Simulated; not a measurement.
**Two states of MnS**

```
Mn S
1.0
     5.17776    2.58888    2.58888
     2.58888    5.17776    2.58888
     2.58888    2.58888    5.17776
Mn S
2 2
Direct
  0.00000 0.00000 0.00000
  0.50000 0.50000 0.50000
  0.25000 0.25000 0.25000
  0.75000 0.75000 0.75000
```

The numbers come from plane-wave PAW DFT: PBE, with U_eff = 1.85 eV on Mn d (all-electron-ortho-atomic projectors), 420 eV, 6×6×6 Γ-centred k points, gaussian occupations (width 0.0468 eV). Nothing was relaxed.

State A: Mn1 up, Mn2 up (collinear spin). State B: Mn1 up, Mn2 down (collinear spin).

Which state is lower, and how do they differ?

State B is lower by 61.8 meV an atom at zero smearing.

```csv
state,free energy (meV/atom),largest moment in a small sphere (μB),net moment (μB/cell),gap on mesh (eV),pressure (GPa),largest force (eV/Å)
A,61.7,4.40,9.94,metal,4.1,0.00
B,0.0,4.28,0.00,1.67,1.7,0.00
```

Origin: a known structure type with other elements, at an estimated volume, so it need not be a known compound. Caveats: another magnetic order, which this cell may not hold, can open a gap; the k mesh is coarse if the cell is a metal.

Of two timed runs behind this (inputs of 4 atoms), the shorter took 34 s of wall time and the longer 44 s, on one thread of Arm Neoverse V2. Launch command: `dft run input.yaml --threads 1 --pin off --max-ram 2560MiB --backend cpu --events-out ev --progress --plain --runs-dir out`. The hosts were shared, and the program was a development build.
